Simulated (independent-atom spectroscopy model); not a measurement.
Peak areas are calculated for a homogeneous solid (computed cross sections, dipole angular factors, TPP-2M paths, tabulated binding energies of the elements, no chemical shifts). The TPP-2M gap parameter is set to 0, which shortens the paths if the solid is an insulator. At this photon energy non-dipole terms are ignored and TPP-2M is extrapolated. Listed are full shells bound by more than 14 eV, with kinetic energy above 150 eV and area above 1 % of the strongest (a doublet is listed only if both partners pass the cuts on binding and kinetic energy, and then whole if its stronger partner passes 1 %); Auger lines and the 2s levels of N, O and F are left out, and shallow levels are bands in real solids. Conditions: photon energy 9251.7 eV, 45° between source and analyser; density 6.308 g/cm³.

Q: Every element of the compound shows at least one peak. Which elements are present, and in what ratio?

```
binding energy (eV)  relative intensity
               16.8                 1.1
               19.3                0.66
               83.6                 1.1
              102.5                 2.2
              105.3                 1.6
              139.8                 1.1
              196.0                 6.9
              205.8                 4.1
              274.7                 4.9
              714.6                 3.7
              756.5                 2.1
              836.0                10.9
              853.0                 8.0
              884.7                 2.7
             1021.8                 4.2
             1044.9                 2.3
             1128.0                30.2
             1196.2                 6.6
             1209.0                17.8
             1362.0                18.6
             3929.0                15.5
             4156.0                 8.8
             4465.0                 8.4
             5483.0               100.0
             5891.0                54.8
             6266.0                37.5
```

In this model the signal per atom, relative to the largest, is 1.00 for the peak at 5483.0, 0.775 for the peak at 3929.0, 0.165 for the peak at 1196.2.

A: La₅Zn₂Sn. Assignments: 16.8 La 5p3/2, 19.3 La 5p1/2, 83.6 Sn 4p, 102.5 La 4d5/2, 105.3 La 4d3/2, 139.8 Zn 3s, 196.0 La 4p3/2, 205.8 La 4p1/2, 274.7 La 4s, 714.6 Sn 3p3/2, 756.5 Sn 3p1/2, 836.0 La 3d5/2, 853.0 La 3d3/2, 884.7 Sn 3s, 1021.8 Zn 2p3/2, 1044.9 Zn 2p1/2, 1128.0 La 3p3/2, 1196.2 Zn 2s, 1209.0 La 3p1/2, 1362.0 La 3s, 3929.0 Sn 2p3/2, 4156.0 Sn 2p1/2, 4465.0 Sn 2s, 5483.0 La 2p3/2, 5891.0 La 2p1/2, 6266.0 La 2s. Intensity over signal per atom gives La 100.0/1.00 ≈ 100, Sn 15.5/0.775 ≈ 20, Zn 6.6/0.165 ≈ 40, in the ratio 5 : 1 : 2.
